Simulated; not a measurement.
## TaCd3 and its competing phases

Method: DFT PBE, scalar-relativistic, plane waves, PAW. All cells share a 420 eV cutoff and Γ-centred k meshes spaced at most about 0.3 Å⁻¹ (about 0.25 or finer for metals, 2π included). No spin polarisation.

Energies over the elements count from the elements' standard structures at the same level, with no fitted energy shifts.

Temperature and zero-point effects are left out. These runs have no spin–orbit coupling, which can matter for Ta.


The candidate was reached from: TaCo3 type (Pm-3m).

```cif
data_structure
_symmetry_space_group_name_H-M 'Pm-3m'
_symmetry_Int_Tables_number 221
_cell_length_a 4.2966
_cell_length_b 4.2966
_cell_length_c 4.2966
_cell_angle_alpha 90.000
_cell_angle_beta 90.000
_cell_angle_gamma 90.000
_cell_volume 79.32
loop_
_atom_site_label
_atom_site_type_symbol
_atom_site_symmetry_multiplicity
_atom_site_Wyckoff_symbol
_atom_site_fract_x
_atom_site_fract_y
_atom_site_fract_z
_atom_site_occupancy
Ta1 Ta 1 a 0.00000 0.00000 0.00000 1
Cd1 Cd 3 c 0.00000 0.50000 0.50000 1
```

Question: Is it stable, and against what?

Answer: Not stable. Its formation energy is 0.286 eV/atom. The lowest competing mixture at this composition is this:

```csv
phase,space group,source,share of atoms,ΔE_f (eV/atom)
Ta,-,element,0.2500,-0.0011
Cd,-,element,0.7500,-0.0026
```

The lowest database cells of Ta (-0.0011) and Cd (-0.0026) lie slightly below the reference, hence the non-zero entries.

The mixture lies at -0.002 eV/atom, and the candidate lies 0.29 eV/atom above it. The candidate matches no cell in the subsets of the Crystallography Open Database and the Materials Project at hand. The margin is far too high for a likely synthesis. It has the Cu3Au (L1_2) type.
